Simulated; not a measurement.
**Question.** Monolayer ZrP4Si2 (MA2Z4 (octahedral core, outer Z over the far inner Z)-type, P-3m1 in the vacuum cell, 7 atoms) is relaxed with plane-wave PAW r²SCAN+D4. What in-plane lattice and thickness result?

**Answer.** a = 3.603 Å; 9.41 Å between the outermost nuclei.

Electronic character: metallic. Work function: 5.23 eV. Gap with spin–orbit coupling: none.

The layer was typed in or built on a layer type; whether it exists free-standing was not checked. The r²SCAN+D4 relaxation kept the symmetry of its start; whether a distortion lowers the energy is not shown. The run is not spin-polarised. Scalar-relativistic: spin–orbit coupling is off unless named, which matters more the heavier the elements.

Potentials: the later of the program's two PAW sets.
